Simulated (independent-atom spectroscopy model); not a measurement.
Microprobe k-ratios of Sr₂CoClO₃

Material: Sr₂CoClO₃, density 4.951 g/cm³ (from a cell in the Crystallography Open Database). Simulated microprobe data: single-scattering Monte Carlo (8000 tracks, Dirac elastic cross sections, Joy-Luo stopping), k-ratios against notional pure-element standards, absorption on the way out, no fluorescence or Coster-Kronig feeding. H to Be give no line. Absorption of lines under 1 keV comes from tables that are poor there, so their k-ratios are uncertain by tens of per cent; lines near an edge of the matrix are ill-defined too.

Beam 20 keV at normal incidence, take-off angle 40°.

```
 line  mass share (%)  k-ratio  k / mass fraction  escaping fraction  mean depth (nm)
Sr Lα            55.2    0.464               0.84               0.64              590
Co Kα            18.6    0.180               0.97               0.96              470
Cl Kα            11.2   0.0760               0.68               0.58              570
 O Kα            15.1   0.0340               0.22               0.10              630
```

Run: 0.81 s of CPU time on 1 thread of Intel(R) Xeon(R) Processor @ 2.60GHz (shared host), peak memory 0.87 GiB. The time includes the standards where they had not yet been cached.
